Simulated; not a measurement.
BAsO4:
```yaml
crystal:
  lattice:
    - [-2.24300, 2.24300, 3.40617]
    - [2.24300, -2.24300, 3.40617]
    - [2.24300, 2.24300, -3.40617]
  atoms:
    - { symbol: B, position: [0.25000, 0.75000, 0.50000] }
    - { symbol: As, position: [0.00000, 0.00000, 0.00000] }
    - { symbol: O, position: [0.14293, 0.02537, 0.43333] }
    - { symbol: O, position: [0.97463, 0.40797, 0.11757] }
    - { symbol: O, position: [0.59203, 0.70960, 0.56667] }
    - { symbol: O, position: [0.29040, 0.85707, 0.88243] }
```

Relaxed with r²SCAN. Special points in fractions of this cell's reciprocal vectors: Γ (0.000, 0.000, 0.000); X (0.000, 0.000, 0.500); P (0.250, 0.250, 0.250); N (0.000, 0.500, 0.000); M (0.500, 0.500, -0.500); S (0.358, 0.642, -0.358); S0 (-0.358, 0.358, 0.358); R (-0.217, 0.217, 0.500); G (0.500, 0.500, -0.217).

**Question.** List the band energies nearest the valence-band maximum at these points for r²SCAN (plane waves, PAW).

**Answer.** In eV from the valence-band maximum; about four levels below and three above (degenerate sets whole), none deeper than 8.9 eV; points with the same levels are listed once.

```
k                          below                  above
-  -----------------------------  ---------------------
Γ  -0.72 -0.72 -0.51 -0.51 -0.48  5.52 8.56 10.78 10.78
X        -0.68 -0.29 -0.26 -0.26         6.74 9.56 9.82
P        -0.69 -0.44 -0.37 -0.27         6.74 9.47 9.73
N         -1.16 -0.85 -0.30 0.00         6.66 9.43 9.77
M  -2.00 -2.00 -1.71 -0.02 -0.02    7.34 9.19 9.25 9.25
S        -1.36 -0.95 -0.18 -0.11         7.08 8.89 9.45
R        -0.86 -0.64 -0.21 -0.17         6.92 9.18 9.74
```

Space group I-4. The workflow started from a Materials Project entry (that database holds measured and hypothetical structures alike); the Crystallography Open Database files this formula in space group No. 82, but the cells were not matched. Whether it is the stable phase at ambient conditions was not checked. Symmetry was held in the r²SCAN relaxation; its stability against distortions is not shown here. Spin–orbit coupling is left out wherever it is not named.

Potentials: the later of the program's two PAW sets.
